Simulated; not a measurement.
Pt3W (Cu3Au type) was relaxed and computed twice (plane waves, PAW), once with PBE and once with PBEsol.

```tsv
	run 1	run 2
cell	a = 3.9688 Å, b = 3.9688 Å, c = 3.9688 Å, α = 90.00°, β = 90.00°, γ = 90.00°	a = 3.9228 Å, b = 3.9228 Å, c = 3.9228 Å, α = 90.00°, β = 90.00°, γ = 90.00°
ΔH_f (eV/atom)	-0.04	-0.06
B₀ by P(V) fit (GPa)	273	306
```

Which run used which functional?

Run 1 is PBE, run 2 is PBEsol.

Constructed cells (a structure type filled with these elements, in neither database checked): Pt3W, Cu3Au type. All cells were relaxed under the symmetry of their starts (and spin orders); stability against distortions was not tested throughout. Named crystals with no word on spin ran without spin polarisation. Spin–orbit coupling is left out wherever it is not named.

Potentials: the earlier of the program's two PAW sets. The files were generated under PBE; for other functionals the program regenerates the frozen cores, and for LDA and PBEsol the local potential too.

The program is a plane-wave DFT code.

Formation energies count from the lowest solids of the elements computed at the same level, not from gases.
